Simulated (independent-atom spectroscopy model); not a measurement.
## SrSi₃Ni: ion backscattering

Material: SrSi₃Ni, density 4.497 g/cm³ (from a DFT-relaxed cell). Simulated ion backscattering from a thin film (Rutherford cross sections with L'Ecuyer screening, mean atomic weights, no energy loss or resonances); ideal resolution, and atoms about as light as the ion give no peak.

Conditions: 2 MeV ⁴He ions, scattering angle 165°.

```
energy (keV)  assignment  relative intensity  kinematic factor  cross section (b/sr)
        1138          Si                39.5            0.5688                 0.252
        1529          Ni                54.1            0.7645                  1.04
        1671          Sr               100.0            0.8355                  1.92
```

Question: How do the shares of the listed intensity compare with the atomic fractions?

Answer: Sr: 51.6 % of the intensity, 20.0 % of the atoms; Ni: 28.0 % of the intensity, 20.0 % of the atoms; Si: 20.4 % of the intensity, 60.0 % of the atoms. The Rutherford cross section grows roughly as Z².
